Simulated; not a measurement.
GdTl3:
```cif
data_Gd2Tl6
_chemical_formula_sum 'Gd2 Tl6'
_space_group_name_H-M_alt 'P 1'
_space_group_IT_number 1
_cell_length_a 6.71775
_cell_length_b 6.71775
_cell_length_c 6.71775
_cell_angle_alpha 60.000
_cell_angle_beta 60.000
_cell_angle_gamma 60.000
loop_
_space_group_symop_operation_xyz
  'x, y, z'
loop_
_atom_site_label
_atom_site_type_symbol
_atom_site_fract_x
_atom_site_fract_y
_atom_site_fract_z
_atom_site_occupancy
Gd1 Gd 0.00000 0.00000 0.00000 1
Tl1 Tl 0.50000 0.00000 0.00000 1
Tl2 Tl 0.00000 0.50000 0.00000 1
Tl3 Tl 0.00000 0.00000 0.50000 1
Gd2 Gd 0.50000 0.50000 0.50000 1
Tl4 Tl 0.00000 0.50000 0.50000 1
Tl5 Tl 0.50000 0.00000 0.50000 1
Tl6 Tl 0.50000 0.50000 0.00000 1
```
The run started spin-polarised and ended antiferromagnetic, with the two Gd moments of the cell opposed.

Relaxed with r²SCAN.

Q: Which orbitals make up the states near the Fermi level in plane-wave PAW r²SCAN?

A: Within 0.5 eV of the Fermi level: Tl 6p 47 %, Gd 5d 34 %, Tl 6s 10 %, Gd 4f 5 %. Projections are on Löwdin-orthogonalised atomic valence shells; empty p or d shells of many metals are not among them.

Q: Tabulate the density of states.

A: States/eV per cell of 8 atoms, in 0.25 eV bins, energy from the Fermi level.

| E (eV) | total | Gd 4f | Tl 6p | Gd 5d |
|---|---|---|---|---|
| -7.85 | 1.52 | 0.00 | 0.50 | 0.13 |
| -7.60 | 1.59 | 0.00 | 0.52 | 0.16 |
| -7.35 | 1.74 | 0.00 | 0.58 | 0.16 |
| -7.10 | 1.74 | 0.01 | 0.56 | 0.14 |
| -6.85 | 2.21 | 0.02 | 0.68 | 0.15 |
| -6.60 | 3.39 | 0.11 | 0.92 | 0.20 |
| -6.35 | 4.39 | 0.50 | 0.92 | 0.32 |
| -6.10 | 52.17 | 48.44 | 0.71 | 0.43 |
| -5.85 | 9.52 | 6.21 | 0.70 | 0.39 |
| -5.60 | 2.92 | 0.36 | 0.53 | 0.32 |
| -5.35 | 2.64 | 0.13 | 0.53 | 0.31 |
| -5.10 | 1.93 | 0.05 | 0.37 | 0.24 |
| -4.85 | 1.99 | 0.04 | 0.35 | 0.25 |
| -4.60 | 1.63 | 0.02 | 0.25 | 0.21 |
| -4.35 | 1.45 | 0.02 | 0.17 | 0.19 |
| -4.10 | 1.07 | 0.01 | 0.08 | 0.14 |
| -3.85 | 0.50 | 0.01 | 0.03 | 0.04 |
| -3.60 | 0.13 | 0.00 | 0.01 | 0.01 |
| -3.35 | 0.29 | 0.00 | 0.19 | 0.05 |
| -3.10 | 0.60 | 0.00 | 0.42 | 0.09 |
| -2.85 | 1.61 | 0.00 | 1.17 | 0.21 |
| -2.60 | 2.74 | 0.01 | 1.94 | 0.38 |
| -2.35 | 2.37 | 0.01 | 1.63 | 0.36 |
| -2.10 | 3.10 | 0.01 | 2.23 | 0.43 |
| -1.85 | 3.40 | 0.01 | 2.51 | 0.53 |
| -1.60 | 4.50 | 0.02 | 3.09 | 0.95 |
| -1.35 | 5.89 | 0.03 | 3.76 | 1.61 |
| -1.10 | 5.84 | 0.03 | 3.45 | 1.91 |
| -0.85 | 4.22 | 0.03 | 2.40 | 1.42 |
| -0.60 | 5.06 | 0.05 | 2.64 | 1.82 |
| -0.35 | 4.16 | 0.08 | 2.01 | 1.55 |
| -0.10 | 5.00 | 0.15 | 2.35 | 1.82 |
| 0.15 | 2.71 | 0.18 | 1.29 | 0.83 |
| 0.40 | 4.53 | 0.51 | 1.94 | 1.36 |
| 0.65 | 5.62 | 1.38 | 2.08 | 1.28 |
| 0.90 | 11.07 | 7.59 | 1.73 | 1.14 |
| 1.15 | 41.32 | 38.16 | 1.20 | 1.17 |
| 1.40 | 8.22 | 4.76 | 1.47 | 1.27 |
| 1.65 | 4.86 | 0.95 | 1.40 | 1.79 |
| 1.90 | 5.36 | 0.52 | 1.72 | 2.27 |
| 2.15 | 5.98 | 0.31 | 1.94 | 2.81 |
| 2.40 | 7.67 | 0.22 | 1.93 | 4.37 |
| 2.65 | 10.55 | 0.19 | 2.02 | 6.82 |
| 2.90 | 6.66 | 0.12 | 1.88 | 3.54 |
| 3.15 | 6.83 | 0.09 | 2.03 | 3.38 |
| 3.40 | 4.89 | 0.05 | 1.54 | 2.44 |
| 3.65 | 5.34 | 0.03 | 1.64 | 2.59 |
| 3.90 | 6.89 | 0.02 | 1.65 | 3.72 |
| 4.15 | 5.31 | 0.02 | 1.53 | 2.39 |
| 4.40 | 4.56 | 0.01 | 1.50 | 1.85 |
| 4.65 | 5.45 | 0.01 | 2.29 | 1.91 |

Space group Pm-3m (Cu3Au type). The workflow started from a Materials Project entry (that database holds measured and hypothetical structures alike); the Crystallography Open Database files this formula in space group No. 221, but the cells were not matched. Its standing as an ambient phase is unchecked. The r²SCAN relaxation kept the symmetry of its start, as lowered by the spin order; whether a distortion lowers the energy is not shown. Magnetic state: antiferromagnetic, chosen from 4 collinear starts compared on coarse meshes (ties went to the first, and starts can fall back to one state), not a proven ground state. Caveat: open 4f shells can settle in a state that is not the lowest. Other orbital occupations within this spin state were not tried. No Hubbard U is applied. Scalar-relativistic: spin–orbit coupling is off unless named, which matters more the heavier the elements.

Potentials: the later of the program's two PAW sets.
